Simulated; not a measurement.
Task: CoPtO₂ in space group R-3m (No. 166; Co on 3b, Pt on 3a, O on 6c) is relaxed with the unnamed program at the r²SCAN level (PAW). What lattice parameters of the conventional cell result?

Result: a = 2.821 Å, c = 17.803 Å.

Task: Give the free coordinates with the occupied sites.

Result: In one choice of origin and axes:

```csv
atom,site,symmetry,x,y,z
Co,3b,-3m,0.0000,0.0000,0.5000
Pt,3a,-3m,0.0000,0.0000,0.0000
O,6c,3m,0.0000,0.0000,0.1123
```

Task: Is it a metal or does it have a gap at this level?

Result: No gap at this level.

The cell was relaxed with r²SCAN under the symmetry of its start. The run is not spin-polarised. No Hubbard U is applied. Without spin polarisation and U, an open-shell compound can come out a false metal. Spin–orbit coupling is left out wherever it is not named.

Potentials: the later of the program's two PAW sets.
